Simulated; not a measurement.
In plane-wave PAW PBEsol, GeMo$_{2}$C in the hexagonal phase (P6_3/mmc; Ge on 2d, Mo on 4f, C on 2a) relaxes to a = 3.099 Å, c = 12.534 Å. C has 6 nearest neighbours from 2.11 Å (octahedral). Its formation energy from the elements is -0.16 eV/atom, with no fitted shifts.

Electronic character: metallic (no gap).

The bulk modulus is 228 GPa. The relaxed-ion elastic constants in GPa are C11 = 323, C12 = 157, C13 = 191, C33 = 344, C44 = 114. The elastic constants imply a Debye temperature near 454 K.

The start of the workflow was typed in or built on a structure type; neither database checked (COD, Materials Project) lists it. Its standing as an ambient phase is unchecked. The PBEsol relaxation kept the symmetry of its start; its stability against distortions is not shown here. No spin polarisation was allowed. As this level gives no gap, shear constants depend on the k-mesh and smearing (Fermi–Dirac, 0.1 eV here). The references are the lowest solids computed at this level, not always the standard phases. Scalar-relativistic: spin–orbit coupling is off unless named, which matters more the heavier the elements.

Potentials: the earlier of the program's two PAW sets. The files were generated under PBE; for other functionals the program regenerates the frozen cores, and for LDA and PBEsol the local potential too.
